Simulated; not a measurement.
A starting guess for SiBi2O5:

```
CELL_PARAMETERS angstrom
      7.59122    -2.74060     0.00000
      7.59122     2.74060     0.00000
      0.00000     0.00000     5.32649
ATOMIC_POSITIONS crystal
  Si 0.67835 0.32165 0.75000
  Si 0.32165 0.67835 0.25000
  Bi 0.61468 0.05478 0.25000
  Bi 0.38532 0.94522 0.75000
  Bi 0.94522 0.38532 0.25000
  Bi 0.05478 0.61468 0.75000
  O  0.25015 0.25015 0.00000
  O  0.74985 0.74985 0.50000
  O  0.74985 0.74985 0.00000
  O  0.25015 0.25015 0.50000
  O  0.73478 0.08262 0.75000
  O  0.26522 0.91738 0.25000
  O  0.91738 0.26522 0.75000
  O  0.08262 0.73478 0.25000
  O  0.50000 0.50000 0.00000
  O  0.50000 0.50000 0.50000
```

What pressure and largest force component does DFT-r²SCAN with PAW potentials find here?

-0.9 GPa and 0.37 eV/Å.

Cell and atoms are relaxed under the start's symmetry. What changes?

The volume shrinks by 0.6 % and the energy changes by -1 meV/atom; space group Cmcm. Structure at the end of this relaxation, on a 5×5×5 k-mesh:
```
CELL_PARAMETERS angstrom
      7.57479    -2.74126     0.00000
      7.57479     2.74126     0.00000
      0.00000     0.00000     5.30645
ATOMIC_POSITIONS crystal
  Si 0.68079 0.31921 0.75000
  Si 0.31921 0.68079 0.25000
  Bi 0.61817 0.05154 0.25000
  Bi 0.38183 0.94846 0.75000
  Bi 0.94846 0.38183 0.25000
  Bi 0.05154 0.61817 0.75000
  O  0.24958 0.24958 0.00000
  O  0.75042 0.75042 0.50000
  O  0.75042 0.75042 0.00000
  O  0.24958 0.24958 0.50000
  O  0.73524 0.08096 0.75000
  O  0.26476 0.91904 0.25000
  O  0.91904 0.26476 0.75000
  O  0.08096 0.73524 0.25000
  O  0.50000 0.50000 0.00000
  O  0.50000 0.50000 0.50000
```

The starting cell was typed in or built by geometry. Bi2SiO5 is a known ferroelectric, polar at room temperature; the centrosymmetric Cmcm structure used here is that of its high-temperature paraelectric phase. The cell was relaxed with r²SCAN under the symmetry of its start; its stability against distortions is not shown here. Spin–orbit coupling is left out wherever it is not named.

Potentials: the earlier of the program's two PAW sets. The files were generated under PBE; for other functionals the program regenerates the frozen cores, and for LDA and PBEsol the local potential too.
